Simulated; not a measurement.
ZnS in space group R3m (No. 160; Pearson symbol hR10) under volume change, HSE06 in a plane-wave PAW code, shape and atoms relaxed at each volume.

```
V (Å³/atom)  E − E(relaxed) (meV/atom)  P (GPa)  gap on the k-mesh (eV)
-----------  -------------------------  -------  ----------------------
18.181                            44.5     8.62                    3.79
18.781                            18.7     5.28                    3.63
19.380                             4.4     2.43                    3.48
19.979                             0.0    -0.01                    3.33
20.579                             4.0    -2.08                    3.19
21.178                            15.2    -3.85                    3.05
21.777                            32.4    -5.36                    2.93
```

What does a third-order Birch–Murnaghan fit give for V₀, B₀ and B′?

V₀ = 19.98 Å³/atom, B₀ = 74.7 GPa, B′ = 4.3.

How does the gap respond to pressure near equilibrium?

dE_g/d ln V ≈ -4.8 eV, so dE_g/dP = −(dE_g/d ln V)/B₀ ≈ 64 meV/GPa (for the gap sampled on this mesh).

The workflow started from an entry of the Crystallography Open Database (COD), which files this formula under 4 space groups. It is not the phase usual at ambient conditions (space group No. 186, 216). Symmetry was held in the HSE06 relaxation; whether a distortion lowers the energy is not shown.

Potentials: the later of the program's two PAW sets.
